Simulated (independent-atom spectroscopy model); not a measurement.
# ZrO₂: X-ray fluorescence

Material: ZrO₂, density 5.68 g/cm³ (nominal value). Simulated primary fluorescence of a thick homogeneous sample (Sherman equation, xraylib cascade cross sections); no secondary enhancement or detector response. Only a fixed set of main lines is modelled (Kα, Kβ; from Sc Lℓ, Lη, Lα, Lβ1-4,6,15, Lγ1-3; from Gd Mα and Mβ, which are rough), and Siegbahn partners within 80 eV are merged at their weighted mean. Lines under 1 keV or 0.3 % are left out.

Conditions: 15 keV photons, incidence 45°, take-off 45° from the surface.

```
energy (keV)  assignment  relative intensity  depth (μm)
       1.792       Zr Lℓ                 2.8         1.2
       1.876       Zr Lη                 1.2         1.3
       2.042    Zr Lα1,2               100.0         1.6
       2.124      Zr Lβ1                51.2         1.8
       2.171      Zr Lβ6                0.73         1.9
       2.196    Zr Lβ3,4                19.8         2.0
       2.219   Zr Lβ2,15                 1.5         2.0
       2.503    Zr Lγ2,3                0.96        0.65
```

The depth is the 1/e sampling depth of each line in this geometry.

No peak is listed for O: its lines are not excited, lie outside the range or fall under the cut.
